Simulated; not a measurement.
# Electric field gradients in Sr4Nb3PO14

The cell is a computed structure from the Materials Project (it need not be an observed phase), its atoms then relaxed with PBE in this cell.

```
Sr Nb P O
1.0
     4.04962    0.00000    0.00000
     0.04336    5.73701    0.00000
     2.00826    0.88199   13.37119
Sr Nb P O
4 3 1 14
Direct
  0.29368 0.07979 0.41960
  0.71214 0.53433 0.59193
  0.48189 0.46692 0.10258
  0.53716 0.93389 0.91894
  0.85897 0.56675 0.31735
  0.18987 0.97821 0.67866
  0.05582 0.41676 0.87601
  0.00673 0.02929 0.13246
  0.38580 0.00669 0.12009
  0.54663 0.38050 0.89487
  0.87506 0.77946 0.17917
  0.08452 0.09954 0.82043
  0.81282 0.81661 0.39202
  0.20581 0.25600 0.60120
  0.21731 0.78880 0.56820
  0.78602 0.33714 0.42242
  0.94120 0.10802 0.02353
  0.00903 0.61518 0.98255
  0.89360 0.23606 0.20108
  0.10949 0.62129 0.76659
  0.34569 0.52690 0.29477
  0.65085 0.94214 0.69550
```

Atoms are numbered from 1 in the order listed; like atoms form one site, named after its first atom.

Method: Kohn–Sham DFT, PBE, plane waves and PAW, scalar-relativistic, 420 eV cutoff, Γ-centred 6×4×2 k-points, Fermi–Dirac smearing 0.02 eV.

V_zz is the principal component of the electric field gradient with the largest magnitude, η = (V_xx − V_yy)/V_zz and C_Q = eQV_zz/h. Directions are in the Cartesian axes of the cell vectors above, for the atom listed; none is given where the gradient is under 0.02 or η is above 0.95.

```tsv
site	first atom	first shell	V_zz (10²¹ V/m²)	η	direction of V_zz (x, y, z)
Sr1	1	7 O at 2.50–2.97 Å	7.97	0.44	0.00 0.21 0.98
Sr2	2	9 O at 2.49–3.20 Å; also 1 O at 3.58 Å	10.04	0.62	-0.02 -0.24 0.97
Sr3	3	12 O at 2.59–3.35 Å; also 2 P at 3.14–3.32 Å, 1 Sr at 3.52 Å	1.53	0.54	-0.28 0.95 -0.13
Sr4	4	4 O at 2.56–2.57 Å; also 6 O at 2.76–3.21 Å	-5.82	0.29	0.98 0.11 0.17
Nb5	5	5 O at 1.80–2.16 Å	9.48	0.85	0.19 0.70 0.69
Nb6	6	6 O at 1.85–2.30 Å	-8.76	0.43	0.07 0.42 0.90
Nb7	7	5 O at 1.82–2.05 Å	-14.34	0.49	0.04 0.82 0.57
P	8	4 O at 1.52–1.59 Å	-1.68	0.94	0.90 -0.43 0.04
O9	9	1 P at 1.52 Å; also 3 Sr at 2.66–3.14 Å	6.80	0.58	0.97 -0.12 -0.20
O10	10	2 Nb at 2.05 Å, angle 162°; also 3 Sr at 2.56–3.21 Å	3.28	0.58	1.00 0.07 -0.02
O11	11	1 P at 1.59 Å, 1 Nb at 2.16 Å, angle 139°; also 2 Sr at 2.76–3.12 Å	11.35	0.26	0.14 0.89 -0.44
O12	12	2 Nb at 2.01–2.07 Å, angle 135°; also 2 Sr at 2.56–2.57 Å	2.77	0.53	0.09 0.71 0.70
O13	13	1 Nb at 1.80 Å; also 3 Sr at 2.56–3.04 Å	1.38	0.38	0.99 -0.13 0.04
O14	14	1 Nb at 1.85 Å; also 3 Sr at 2.56–2.70 Å	-1.37	0.76	-0.07 0.90 -0.42
O15	15	1 Nb at 1.90 Å; also 3 Sr at 2.49–2.52 Å	-1.64	0.69	0.18 0.97 0.17
O16	16	1 Nb at 1.87 Å; also 3 Sr at 2.50–2.60 Å	-1.27	0.98	–
O17	17	1 P at 1.57 Å; also 3 Sr at 2.57–2.91 Å, 1 Nb at 2.57 Å	10.63	0.26	0.15 -0.35 0.92
O18	18	1 Nb at 1.88 Å; also 4 Sr at 2.60–2.82 Å, 1 P at 3.23 Å	-2.33	0.50	-0.04 0.25 0.97
O19	19	1 P at 1.58 Å; also 1 Nb at 2.54 Å, 2 Sr at 2.59–2.84 Å	10.28	0.14	-0.10 0.86 0.51
O20	20	2 Nb at 1.82–2.30 Å, angle 157°; also 2 Sr at 3.12–3.20 Å	-1.58	0.22	0.03 0.68 0.73
O21	21	2 Nb at 1.96–2.16 Å, angle 158°; also 2 Sr at 2.63–2.97 Å	3.70	0.19	1.00 0.00 0.05
O22	22	2 Nb at 1.92–2.17 Å, angle 163°; also 2 Sr at 2.80–2.99 Å	2.35	0.35	0.99 0.12 -0.10
```

At O9, O17 and O19 V_zz points along its bond to P (within 12°) in each case. At O10, O21 and O22 V_zz points along the line of its two bonds (within 10°) in each case. At O11 V_zz points along the shorter of its two bonds, to P (within 9°).

Without spin–orbit coupling (the program notes it for Nb and Sr) the gradients can shift by some per cent, and by up to a factor of two, as the program warns. Where η is near 1 the sign of V_zz means little.

The relaxation (14 steps) took 19 min of wall time (26 min of CPU time) and 1.3 GiB at its peak, on 2 threads of Intel Xeon Processor @ 2.50GHz (Skylake/Cascade Lake) (x86_64; 62 cores open to the job, memory cap 5.0 GiB, no GPU), a shared host with a load of 0.9 a core.
